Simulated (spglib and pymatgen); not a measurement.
Space group Cmcm (No. 63); a = 4.327 Å, b = 12.215 Å, c = 4.434 Å, α = β = γ = 90.00°

```csv
atom,site,symmetry,x,y,z
In,4c,m2m,0.0000,0.3903,0.2500
Cl,4c,m2m,0.0000,0.1596,0.2500
```

### Question
Expand the sites to the full conventional cell.

### Answer
8 atoms, in fractional coordinates:

```csv
atom,x,y,z
In,0.0000,0.3903,0.2500
In,0.0000,0.6097,0.7500
In,0.5000,0.1097,0.7500
In,0.5000,0.8903,0.2500
Cl,0.0000,0.1596,0.2500
Cl,0.0000,0.8404,0.7500
Cl,0.5000,0.3404,0.7500
Cl,0.5000,0.6596,0.2500
```

Coordinates from mp-571555 of the Materials Project (computed, not measured). By spglib and pymatgen, symprec 0.01 Å.
